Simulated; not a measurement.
Q: Nb2O5 in space group C2/c (No. 15; Nb on 8f, O on 8f, O on 4e, O on 8f) is relaxed with the unnamed program at the PBEsol level (PAW). What lattice parameters of the conventional cell result?

A: a = 12.786 Å, b = 4.887 Å, c = 5.553 Å, β = 104.4°.

Q: Give the free coordinates with the occupied sites.

A: In one choice of origin and axes:

| atom | site | symmetry | x | y | z |
|---|---|---|---|---|---|
| Nb | 8f | 1 | 0.3594 | 0.2586 | 0.2457 |
| O | 8f | 1 | 0.2056 | 0.0704 | 0.1280 |
| O | 4e | 2 | 0.0000 | 0.1058 | 0.7500 |
| O | 8f | 1 | 0.3893 | 0.0521 | 0.5235 |

Q: Is it a metal or does it have a gap at this level?

A: A gap of 2.60 eV, indirect.

The workflow started from a Materials Project entry (that database holds measured and hypothetical structures alike); the Crystallography Open Database files this formula in space group No. 15, but the cells were not matched. Whether it is the stable phase at ambient conditions was not checked. Symmetry was held in the PBEsol relaxation; its stability against distortions is not shown here. The run is not spin-polarised. Scalar-relativistic: spin–orbit coupling is off unless named, which matters more the heavier the elements.

Potentials: the earlier of the program's two PAW sets. The files were generated under PBE; for other functionals the program regenerates the frozen cores, and for LDA and PBEsol the local potential too.
